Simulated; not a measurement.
N:
```cif
data_N4
_chemical_formula_sum 'N4'
_space_group_name_H-M_alt 'P 1'
_space_group_IT_number 1
_cell_length_a 3.79662
_cell_length_b 3.79662
_cell_length_c 7.48975
_cell_angle_alpha 90.000
_cell_angle_beta 90.000
_cell_angle_gamma 120.000
loop_
_space_group_symop_operation_xyz
  'x, y, z'
loop_
_atom_site_label
_atom_site_type_symbol
_atom_site_fract_x
_atom_site_fract_y
_atom_site_fract_z
_atom_site_occupancy
N1 N 0.33333 0.66667 0.32358 1
N2 N 0.66667 0.33333 0.67642 1
N3 N 0.66667 0.33333 0.82358 1
N4 N 0.33333 0.66667 0.17642 1
```

Relaxed with PBE+D3(BJ).

Q: Which orbitals make up the states near the band edges at the PBE+D3(BJ) level (PAW)?

A: Top 1 eV of the valence band: N 2p 65 %, N 2s 32 %. Bottom 1 eV of the conduction band: N 2p 97 %. Projections are on Löwdin-orthogonalised atomic valence shells; empty p or d shells of many metals are not among them.

Q: Tabulate the density of states.

A: States/eV per cell of 4 atoms, in 0.25 eV bins, energy from the valence-band maximum.

```
E (eV)  total   N 2p  N 2s
------  -----  -----  ----
-4.30    0.00   0.00  0.00
-4.05    0.95   0.43  0.52
-3.80    5.30   2.29  3.00
-3.55    9.25   3.83  5.41
-3.30    0.51   0.20  0.30
-3.05    0.00   0.00  0.00
-2.80    0.00   0.00  0.00
-2.55    0.00   0.00  0.00
-2.30    0.00   0.00  0.00
-2.05    5.66   5.49  0.03
-1.80   11.08  10.82  0.05
-1.55   15.27  15.06  0.02
-1.30    0.00   0.00  0.00
-1.05    0.12   0.08  0.04
-0.80    0.94   0.62  0.28
-0.55    3.26   2.13  1.00
-0.30    7.25   4.71  2.30
-0.05    4.43   2.80  1.45
0.20     0.00   0.00  0.00
0.45     0.00   0.00  0.00
0.70     0.00   0.00  0.00
0.95     0.00   0.00  0.00
1.20     0.00   0.00  0.00
1.45     0.00   0.00  0.00
1.70     0.00   0.00  0.00
1.95     0.00   0.00  0.00
2.20     0.00   0.00  0.00
2.45     0.00   0.00  0.00
2.70     0.00   0.00  0.00
2.95     0.00   0.00  0.00
3.20     0.00   0.00  0.00
3.45     0.00   0.00  0.00
3.70     0.00   0.00  0.00
3.95     0.00   0.00  0.00
4.20     0.00   0.00  0.00
4.45     0.00   0.00  0.00
4.70     0.00   0.00  0.00
4.95     0.00   0.00  0.00
5.20     0.00   0.00  0.00
5.45     0.00   0.00  0.00
5.70     0.00   0.00  0.00
5.95     0.00   0.00  0.00
6.20     0.00   0.00  0.00
6.45     0.00   0.00  0.00
6.70     0.00   0.00  0.00
6.95     0.00   0.00  0.00
7.20     1.95   1.86  0.01
7.45     3.33   3.18  0.01
7.70     7.28   7.03  0.02
7.95     7.88   7.69  0.01
8.20     7.43   7.31  0.01
8.45     4.13   4.09  0.00
8.70     0.00   0.00  0.00
8.95     0.00   0.00  0.00
9.20     0.00   0.00  0.00
9.45     0.00   0.00  0.00
9.70     0.00   0.00  0.00
9.95     0.00   0.00  0.00
10.20    0.00   0.00  0.00
10.45    0.00   0.00  0.00
10.70    0.56   0.04  0.01
10.95    0.91   0.07  0.02
11.20    1.17   0.09  0.02
11.45    1.27   0.09  0.02
11.70    1.40   0.09  0.02
```

Space group P6_3/mmc. The workflow started from a Materials Project entry (that database holds measured and hypothetical structures alike); the Crystallography Open Database copy checked does not list it. It is not the usual solid phase (space group No. 205). The cell was relaxed with PBE+D3(BJ) under the symmetry of its start; its stability against distortions is not shown here. The substance is a gas or liquid at ambient conditions.

Potentials: the later of the program's two PAW sets.
